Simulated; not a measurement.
Co3C:
```yaml
crystal:
  lattice:
    - [4.87193, 0.00000, 0.00000]
    - [0.00000, 6.59689, 0.00000]
    - [0.00000, 0.00000, 4.36376]
  atoms:
    - { symbol: Co, position: [0.81871, 0.93079, 0.66974] }
    - { symbol: Co, position: [0.18129, 0.06921, 0.33026] }
    - { symbol: Co, position: [0.68129, 0.06921, 0.16974] }
    - { symbol: Co, position: [0.31871, 0.93079, 0.83026] }
    - { symbol: Co, position: [0.31871, 0.56921, 0.83026] }
    - { symbol: Co, position: [0.68129, 0.43079, 0.16974] }
    - { symbol: Co, position: [0.18129, 0.43079, 0.33026] }
    - { symbol: Co, position: [0.81871, 0.56921, 0.66974] }
    - { symbol: Co, position: [0.03749, 0.25000, 0.84548] }
    - { symbol: Co, position: [0.96251, 0.75000, 0.15452] }
    - { symbol: Co, position: [0.46251, 0.75000, 0.34548] }
    - { symbol: Co, position: [0.53749, 0.25000, 0.65452] }
    - { symbol: C, position: [0.11869, 0.75000, 0.55442] }
    - { symbol: C, position: [0.88131, 0.25000, 0.44558] }
    - { symbol: C, position: [0.38131, 0.25000, 0.05442] }
    - { symbol: C, position: [0.61869, 0.75000, 0.94558] }
```
The run is spin-polarised; directions of the spins, atom by atom: ↑ ↑ ↑ ↑ ↑ ↑ ↑ ↑ ↑ ↑ ↑ ↑ 0 0 0 0.

Relaxed with PBEsol. Special points in fractions of this cell's reciprocal vectors: Γ (0.000, 0.000, 0.000); X (0.500, 0.000, 0.000); S (0.500, 0.500, 0.000); Y (0.000, 0.500, 0.000); Z (0.000, 0.000, 0.500); U (0.500, 0.000, 0.500); R (0.500, 0.500, 0.500); T (0.000, 0.500, 0.500).

**Question.** List the band energies nearest the Fermi level at these points for DFT-PBEsol with PAW potentials.

**Answer.** In eV from the Fermi level; about four levels below and three above (degenerate sets whole), none deeper than 8.9 eV; points with the same levels are listed once.

| k | below | above |
|---|---|---|
| Γ ↑ | -0.54 -0.44 -0.37 -0.32 | 0.31 0.32 0.59 |
| X ↑ | -0.61 -0.61 -0.28 -0.28 | 0.95 0.95 1.23 1.23 |
| S ↑ | -0.06 -0.06 -0.06 -0.06 | 1.06 1.06 1.06 1.06 |
| Y ↑ | -0.29 -0.29 -0.07 -0.07 | 0.80 0.80 0.95 0.95 |
| Z ↑ | -0.46 -0.46 -0.40 -0.40 | 0.45 0.45 0.76 0.76 |
| U ↑ | -0.50 -0.50 -0.04 -0.04 | 0.17 0.17 0.23 0.23 |
| R ↑ | -0.55 -0.55 -0.55 -0.55 | 0.76 0.76 0.76 0.76 |
| T ↑ | -0.33 -0.33 -0.05 -0.05 | 0.75 0.75 1.26 1.26 |
| Γ ↓ | -0.62 -0.30 -0.21 -0.05 | 0.20 0.29 0.35 |
| X ↓ | -0.14 -0.14 0.00 0.00 | 0.01 0.01 0.41 0.41 |
| S ↓ | -0.14 -0.14 -0.14 -0.14 | 0.15 0.15 0.15 0.15 |
| Y ↓ | -0.58 -0.58 -0.46 -0.46 | 0.01 0.01 0.12 0.12 |
| Z ↓ | -0.29 -0.29 -0.25 -0.25 | 0.17 0.17 0.18 0.18 |
| U ↓ | -0.13 -0.13 0.00 0.00 | 0.24 0.24 0.26 0.26 |
| R ↓ | -0.16 -0.16 -0.16 -0.16 | 0.12 0.12 0.12 0.12 |
| T ↓ | -0.16 -0.16 -0.04 -0.04 | 0.15 0.15 0.22 0.22 |

Space group Pnma. The workflow started from a Materials Project entry (that database holds measured and hypothetical structures alike); the Crystallography Open Database copy checked does not list it. Whether it is the stable phase at ambient conditions was not checked. The cell was relaxed with PBEsol under the symmetry of its start; its stability against distortions is not shown here. Magnetic state: ferromagnetic, the only order run, not a proven ground state.

Potentials: the later of the program's two PAW sets.
